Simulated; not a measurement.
Q: Each is relaxed and computed with plane-wave PAW PBEsol. Which is the only metal?
A) GaN, P6_222 (Ga on 3d, N on 3c)
B) VBiO4, C2 (V on 2a, Bi on 2b, O on 4c, O on 4c)
C) SiC, Pnma (Si on 4c, C on 4c)
D) VSi2, P6_222 (V on 3d, Si on 6j)

A: D, VSi2, P6_222 (V on 3d, Si on 6j). VSi2: metal; SiC: gap 2.49 eV (indirect); VBiO4: gap 2.81 eV; GaN: gap 1.47 eV. Typed or built starts, not in the databases checked: SiC, Pnma (Si on 4c, C on 4c); GaN, P6_222 (Ga on 3d, N on 3c). Not the usual ambient phase: SiC, Pnma (Si on 4c, C on 4c); VBiO4, C2 (V on 2a, Bi on 2b, O on 4c, O on 4c); GaN, P6_222 (Ga on 3d, N on 3c). All cells were relaxed under the symmetry of their starts (and spin orders); stability against distortions was not tested throughout. Rows with no word on spin ran without spin polarisation. Scalar-relativistic: spin–orbit coupling is off unless named, which matters more the heavier the elements.

Potentials: the later of the program's two PAW sets.
